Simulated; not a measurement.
Ge2Sb2Te5:
```
CELL_PARAMETERS angstrom
      6.88382     3.03172     0.00000
     -6.88382     3.03172     0.00000
     -6.82490     0.00000     6.89184
ATOMIC_POSITIONS crystal
  Ge 0.51684 0.48316 0.03652
  Ge 0.92086 0.07914 0.19923
  Sb 0.31839 0.68161 0.43176
  Sb 0.68651 0.31349 0.60011
  Te 0.18947 0.81053 0.58110
  Te 0.59355 0.40645 0.79474
  Te 0.98909 0.01091 0.98880
  Te 0.39833 0.60167 0.18867
  Te 0.78675 0.21325 0.37887
```

Relaxed with r²SCAN.

Task: Give charges and volumes of the independent atoms from Bader basins, r²SCAN (plane waves, PAW).

Result: 

| atom | Bader charge (e) | Bader volume (Å³) |
|---|---|---|
| Ge1 | +0.41 | 21.7 |
| Ge2 | +0.42 | 21.5 |
| Sb3 | +0.58 | 26.3 |
| Sb4 | +0.59 | 25.6 |
| Te5 | -0.36 | 36.7 |
| Te6 | -0.40 | 42.2 |
| Te7 | -0.42 | 38.2 |
| Te8 | -0.42 | 37.9 |
| Te9 | -0.40 | 37.4 |

Space group Cm. The first step of the workflow began from a Materials Project structure, measured or hypothetical; the Crystallography Open Database copy checked does not list it. It is not the phase usual at ambient conditions (space group No. 164). Symmetry was held in the r²SCAN relaxation; whether a distortion lowers the energy is not shown. Spin–orbit coupling is left out wherever it is not named.

Potentials: the later of the program's two PAW sets.
